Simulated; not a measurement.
**LaMg₂Au: molecular dynamics**

The input file (plane waves):

```yaml
crystal:
  lattice:
    - [5.184552, 0.326013, -0.056118]
    - [0.772388, 6.583749, -0.098082]
    - [0.089727, -0.039688, 6.218964]
  atoms:
    - { symbol: Au, position: [0.052207, 0.237968, 0.754309] }
    - { symbol: Au, position: [0.797332, 0.139196, 0.391937] }
    - { symbol: La, position: [0.509556, 0.465923, 0.709688] }
    - { symbol: La, position: [0.224225, 0.370934, 0.209279] }
    - { symbol: Mg, position: [0.785592, 0.729276, 0.376991] }
    - { symbol: Mg, position: [0.412779, 0.929198, 0.651059] }
    - { symbol: Mg, position: [0.96046, 0.708256, 0.809148] }
    - { symbol: Mg, position: [0.696949, 0.066492, 0.977527] }
kpoints:
  mp_grid: { grid: [3, 2, 3] }
magnetization:
  spin_polarized: true
  initial_magnetization: 40
scf:
  occupations: { method: fermi_dirac, width: 0.1 }
  max_iter: 60
hamiltonian:
  pseudopotentials: { kind: paw }
  xc: pbe
basis:
  ecutwfc: 420
md:
  timestep: 1.0
  n_steps: 8
  ensemble: nvt_langevin
  temperature: 1200.0
  initial_velocities: maxwell_boltzmann
  seed: 593865
```

The command:

```bash
dft run input.yaml --threads 2 --pin off --max-ram 2560MiB --backend cpu --events-out ev --progress --plain --runs-dir out
```

Origin of the cell: a disordered cell, so it need not be a known compound.

Output (shortened):

```
Warning: md: disabling space-group detection — thermal motion breaks the input geometry's symmetry, so no spatial operation reduces the k-mesh or symmetrises the density; time reversal is kep […]
Warning: where an SCF of this run starts from atoms to list the orders of its open shells, Au (sites 0, 1, from 0) starts with 1.00 μB on its 6s shell, in the place of the 5.00 μB that the de […]
Warning: where an SCF of this run starts from atoms to list the orders of its open shells, La (sites 2, 3, from 0) starts with 0.13 μB on its 4f shell and 0.87 μB on its 5d shell, in the plac […]
Pseudopotentials: kind: paw
Pseudopotential: Au, paw, valence charge 19, recommended cutoff 420 eV (normal), Au.paw
Pseudopotential: La, paw, valence charge 11, recommended cutoff 420 eV (normal), La.paw
Pseudopotential: Mg, paw, valence charge 10, recommended cutoff 420 eV (normal), Mg.paw
Functional definition: PBE
  exchange = pbe_x(kappa = kappa, mu = beta*pi^2/3)
  correlation = pbe_c(beta = beta)
Crystal: 8 atoms, lattice volume = 210.723 Å³
Basis set: ecut = 420 eV, 4139 PW (Γ), exchange–correlation on 72×90×90 points (8 copies of the dense FFT grid, shifted against one another)
[… 10 lines left out …]
Initial density: superposition of atomic densities (chi_scale 0.1, normalization cell, long waves kept (reshape's long-wave potential 0.04 eV rms))
Starting moments: Σ|m| = 40 μB on 8 of 8 sites
Functional: x = pbe(κ = 0.804, μ = 0.219515), c = pbe(β = 0.066725)
SCF iter   1: F=—  HF=-46449.083899 eV  Δρ=5.69e-1  dr2=1.35e3  dr2_m=3.20e2  M=40.000 μB ∫|m|=40.000 μB  defer=12
SCF iter   2: F=—  HF=-46486.182939 eV  Δρ=2.62e-1  dr2=3.50e1  dr2_m=1.16e2  M=3.994 μB ∫|m|=4.175 μB  defer=166
SCF iter   3: F=—  HF=-46491.082797 eV  Δρ=1.86e-1  dr2=1.98e1  dr2_m=5.81e1  M=3.278 μB ∫|m|=3.434 μB  defer=241
SCF iter   4: F=—  HF=-46494.264360 eV  Δρ=5.76e-3  dr2=7.05e-1  dr2_m=1.94e-2  M=1.208 μB ∫|m|=1.278 μB  defer=219
SCF iter   5: F=—  HF=-46494.347172 eV  Δρ=3.01e-3  dr2=1.63e-1  dr2_m=6.02e-3  M=0.799 μB ∫|m|=0.850 μB  defer=185
[… 7 lines left out …]
SCF iter  13: F=—  HF=-46494.377323 eV  Δρ=5.25e-6  dr2=1.72e-7  dr2_m=3.19e-8  M=0.002 μB ∫|m|=0.002 μB  defer=170
SCF iter  14: F=—  HF=-46494.377323 eV  Δρ=2.65e-6  dr2=3.32e-8  dr2_m=8.46e-9  M=0.001 μB ∫|m|=0.001 μB  defer=170
SCF iter  15: F=—  HF=-46494.377323 eV  Δρ=9.36e-7  dr2=7.62e-9  dr2_m=7.13e-10  M=0.000 μB ∫|m|=0.000 μB  defer=170
SCF iter  16: F=—  HF=-46494.377323 eV  Δρ=3.78e-7  dr2=1.63e-9  dr2_m=1.32e-10  M=0.000 μB ∫|m|=0.000 μB
SCF iter  17: F=-46494.377323 eV  HF=-46494.377323 eV  Δρ=1.29e-7  dr2=2.49e-10  dr2_m=1.06e-11  M=0.000 μB ∫|m|=0.000 μB
md step     0: t =     0.00 fs  T =  1050.0 K  F+E_penalty+E_count = -46494.377323 eV  E_kin = 1.085784 eV  (17 SCF iters)
md step     1: t =     1.00 fs  T =  1067.4 K  F+E_penalty+E_count = -46494.386615 eV  E_kin = 1.103798 eV  (9 SCF iters)
md step     2: t =     2.00 fs  T =  1072.4 K  F+E_penalty+E_count = -46494.396837 eV  E_kin = 1.108918 eV  (9 SCF iters)
md step     3: t =     3.00 fs  T =  1070.0 K  F+E_penalty+E_count = -46494.407520 eV  E_kin = 1.106485 eV  (9 SCF iters)
md step     4: t =     4.00 fs  T =  1064.6 K  F+E_penalty+E_count = -46494.418029 eV  E_kin = 1.100862 eV  (9 SCF iters)
md step     5: t =     5.00 fs  T =  1066.7 K  F+E_penalty+E_count = -46494.427928 eV  E_kin = 1.103024 eV  (9 SCF iters)
md step     6: t =     6.00 fs  T =  1068.4 K  F+E_penalty+E_count = -46494.438476 eV  E_kin = 1.104824 eV  (9 SCF iters)
md step     7: t =     7.00 fs  T =  1094.4 K  F+E_penalty+E_count = -46494.448816 eV  E_kin = 1.131668 eV  (10 SCF iters)
md step     8: t =     8.00 fs  T =  1134.4 K  F+E_penalty+E_count = -46494.458298 eV  E_kin = 1.173032 eV  (10 SCF iters)
the starting moments were not kept: the SCF closed with an absolute magnetisation of 1.1e-4 μB, where they sum to 40 μB in size (8 sites). That is at most 0.1 of that sum. Measured as dr2_m m […]
SCF 9 converged in 10 iterations: F = -46494.458298 eV  dr2 = 8.10e-10
NSCF: frozen V_eff on 10 k-points
the band table was solved once a step of the walk had ended and its energy, with any forces and stress, was formed, with the checks that follow a solve (6297 applications of the Hamiltonian). They found nothing against the state; […]
[… 27 lines left out …]
  atom   1  Au     0.245574     0.625077     0.426407
  atom   2  Au    -0.465875     0.076944    -0.073233
  atom   3  La     0.076880    -1.302918     0.032990
  atom   4  La    -0.142314    -0.251805     0.382462
  atom   5  Mg    -0.096632     0.158095    -0.896575
  atom   6  Mg    -0.419768     0.683404    -0.569583
  atom   7  Mg     0.369856    -0.039527     0.222460
  atom   8  Mg     0.432292     0.050737     0.475066
  max |Σ_I F_I| component: 1.32e-5 eV/Å
--- MD trajectory: 8 steps, t = 0.0 → 8.0 fs ---
  final state: T = 1134.4 K   F+E_penalty+E_count = -46494.458298 eV   E_kin = 1.173032 eV
```

The calculation finished and met its thresholds.

The input was spoiled on purpose: an impossible spin.

It ran for 3.2 min on 2 threads of Arm Neoverse V2, on a shared host, peak memory 0.63 GiB, from the program's own first density.
